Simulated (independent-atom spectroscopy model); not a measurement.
## Ion backscattering of Ba₂NiMoO₆

Material: Ba₂NiMoO₆, density 6.693 g/cm³ (from a cell in the Crystallography Open Database). Simulated ion backscattering from a thin film (Rutherford cross sections with L'Ecuyer screening, mean atomic weights, no energy loss or resonances); ideal resolution, and atoms about as light as the ion give no peak.

Input settings:

```yaml
task: "rbs"
elements: ["Ba", "Ni", "Mo", "O"]
counts: [2, 1, 1, 6]
density: 6.693   # g/cm^3
ion: "He"
ion_energy: 2.0   # MeV
scattering_angle: 160   # deg
```

Conditions: 2 MeV ⁴He ions, scattering angle 160°.

```
energy (keV)  assignment  relative intensity  kinematic factor  cross section (b/sr)
         742           O                 5.5            0.3708                0.0780
        1534          Ni                12.5            0.7672                  1.07
        1701          Mo                28.2            0.8505                  2.40
        1786          Ba               100.0            0.8931                  4.27
```

Question: How do the shares of the listed intensity compare with the atomic fractions?

Answer: Ba: 68.4 % of the intensity, 20.0 % of the atoms; Mo: 19.3 % of the intensity, 10.0 % of the atoms; Ni: 8.5 % of the intensity, 10.0 % of the atoms; O: 3.8 % of the intensity, 60.0 % of the atoms. The Rutherford cross section grows roughly as Z².
